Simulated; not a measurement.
YSi$_{2}$:
```
CELL_PARAMETERS angstrom
      4.10158     0.00000     0.00000
     -2.05079     3.55208     0.00000
      0.00000     0.00000     3.95904
ATOMIC_POSITIONS crystal
  Y  0.00000 0.00000 0.00000
  Si 0.33333 0.66667 0.50000
  Si 0.66667 0.33333 0.50000
```

Relaxed with DFT-PBE with PAW potentials. Indices refer to the conventional cell of P6/mmm, a = 4.102 Å, b = 4.102 Å, c = 3.959 Å, α = 90.00°, β = 90.00°, γ = 120.00°.

### Question
Simulate the powder diffraction pattern (Cu Kα, λ = 1.54184 Å; lines above 1 %) up to 2θ = 90°.

### Answer
Simulated powder pattern, Cu Kα, λ = 1.54184 Å (kinematic, ideal powder, no thermal factors, no anomalous dispersion; the 30 strongest lines at most, above 1 %, up to 2θ = 90°):

```json
[
 {"2θ (°)": "22.46", "d (Å)": "3.959", "I/Imax (%)": "3.0", "hkl": "(0001)"},
 {"2θ (°)": "25.07", "d (Å)": "3.552", "I/Imax (%)": "28", "hkl": "(1 0 -1 0)"},
 {"2θ (°)": "33.91", "d (Å)": "2.644", "I/Imax (%)": "100", "hkl": "(1 0 -1 1)"},
 {"2θ (°)": "44.16", "d (Å)": "2.051", "I/Imax (%)": "36", "hkl": "(1 1 -2 0)"},
 {"2θ (°)": "45.84", "d (Å)": "1.980", "I/Imax (%)": "11", "hkl": "(0002)"},
 {"2θ (°)": "50.09", "d (Å)": "1.821", "I/Imax (%)": "2.7", "hkl": "(1 1 -2 1)"},
 {"2θ (°)": "51.45", "d (Å)": "1.776", "I/Imax (%)": "4.1", "hkl": "(2 0 -2 0)"},
 {"2θ (°)": "52.95", "d (Å)": "1.729", "I/Imax (%)": "7.6", "hkl": "(1 0 -1 2)"},
 {"2θ (°)": "56.82", "d (Å)": "1.620", "I/Imax (%)": "22", "hkl": "(2 0 -2 1)"},
 {"2θ (°)": "65.54", "d (Å)": "1.424", "I/Imax (%)": "22", "hkl": "(1 1 -2 2)"},
 {"2θ (°)": "70.09", "d (Å)": "1.343", "I/Imax (%)": "3.2", "hkl": "(2 1 -3 0)"},
 {"2θ (°)": "71.35", "d (Å)": "1.322", "I/Imax (%)": "3.0", "hkl": "(2 0 -2 2)"},
 {"2θ (°)": "74.65", "d (Å)": "1.271", "I/Imax (%)": "20", "hkl": "(2 1 -3 1)"},
 {"2θ (°)": "77.10", "d (Å)": "1.237", "I/Imax (%)": "9.0", "hkl": "(1 0 -1 3)"},
 {"2θ (°)": "81.25", "d (Å)": "1.184", "I/Imax (%)": "6.0", "hkl": "(3 0 -3 0)"},
 {"2θ (°)": "87.87", "d (Å)": "1.111", "I/Imax (%)": "3.7", "hkl": "(2 1 -3 2)"}
]
```

Its axis ratio c/a = 0.97 departs by over 6 % from that of the usual cell of this phase: another minimum, or an error of the functional. The cell was relaxed with PBE under the symmetry of its start; whether a distortion lowers the energy is not shown. The run is not spin-polarised.

Potentials: the later of the program's two PAW sets.
